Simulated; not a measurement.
EuB2Rh3:
```cif
data_B2EuRh3
_chemical_formula_sum 'Eu1 Rh3 B2'
_space_group_name_H-M_alt 'P 1'
_space_group_IT_number 1
_cell_length_a 5.56258
_cell_length_b 5.56258
_cell_length_c 2.91631
_cell_angle_alpha 90.000
_cell_angle_beta 90.000
_cell_angle_gamma 120.000
loop_
_space_group_symop_operation_xyz
  'x, y, z'
loop_
_atom_site_label
_atom_site_type_symbol
_atom_site_fract_x
_atom_site_fract_y
_atom_site_fract_z
_atom_site_occupancy
Eu1 Eu 0.00000 0.00000 0.00000 1
Rh1 Rh 0.50000 0.00000 0.50000 1
Rh2 Rh 0.50000 0.50000 0.50000 1
Rh3 Rh 0.00000 0.50000 0.50000 1
B1 B 0.33333 0.66667 0.00000 1
B2 B 0.66667 0.33333 0.00000 1
```
Starting moments (μB, in the order of the atoms Eu Rh Rh Rh B B): 6.9 0.0 0.0 0.0 0.0 0.0.

Relaxed with PBEsol.

Question: Tabulate the valence density and the electron localisation function along the shortest Eu–Eu contact (2.92 Å), PBEsol (plane waves, PAW).

Answer: 

```csv
distance from Eu (Å),density (e/Å³),ELF
0.29,10.66,0.23
0.44,7.24,0.62
0.58,4.46,0.76
0.73,2.56,0.77
0.87,1.38,0.70
1.02,0.72,0.52
1.17,0.38,0.27
1.31,0.23,0.11
1.46,0.20,0.07
1.60,0.23,0.11
1.75,0.38,0.27
1.90,0.72,0.52
2.04,1.38,0.70
2.19,2.56,0.77
2.33,4.46,0.76
2.48,7.24,0.62
2.62,10.66,0.23
```

The density is the valence pseudo-density with augmentation charge, so density and ELF within about 1 Å of a nucleus are not all-electron values.

Space group P6/mmm. The workflow started from an entry of the Crystallography Open Database (COD). Its standing as an ambient phase is unchecked. Symmetry was held in the PBEsol relaxation; its stability against distortions is not shown here. Magnetic state: ferromagnetic, the only order run, not a proven ground state. The 4f shell is in the valence, and the state reached may lie above the lowest one. No Hubbard U is applied. Spin–orbit coupling is left out wherever it is not named.

Potentials: the later of the program's two PAW sets.
